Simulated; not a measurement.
Question: MoPt2 in space group Immm (No. 71; Mo on 2a, Pt on 4i) is relaxed with DFT-LDA with PAW potentials. What lattice parameters of the conventional cell result?

Answer: a = 2.728 Å, b = 3.911 Å, c = 8.216 Å.

Question: Give the free coordinates with the occupied sites.

Answer: In one choice of origin and axes:

```csv
atom,site,symmetry,x,y,z
Mo,2a,mmm,0.0000,0.0000,0.0000
Pt,4i,mm2,0.0000,0.0000,0.3366
```

The first step of the workflow began from a Materials Project structure, measured or hypothetical; the Crystallography Open Database files this formula in space group No. 71, but the cells were not matched. Whether it is the stable phase at ambient conditions was not checked. The cell was relaxed with LDA under the symmetry of its start; of distortions, only those at the zone centre were tested. No spin polarisation was allowed. Axis ratios of metals converge slowly with the k-mesh, so a and c are less sure than the volume. Spin–orbit coupling is left out wherever it is not named.

Potentials: the later of the program's two PAW sets.
